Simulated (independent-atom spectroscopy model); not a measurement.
Model calculation of the refractive index n = 1 − δ + i β from Henke atomic scattering factors, independent atoms; the tables cover 30 eV to 30 keV.

The intended calculation: Cd₂Ru₂O₇, density 6.847 g/cm³, photon energy 6930.3 eV.

Question: This was typed. What does the program do?

```yaml
formula: Cd2Ru2O7
density: -6.847   # g/cm3
photon_energy: 6930.3   # eV
```

Answer: It refuses the input: density must be positive. The density has a minus sign. The sound input gives δ = 2.645e-05 and β = 2.299e-06.
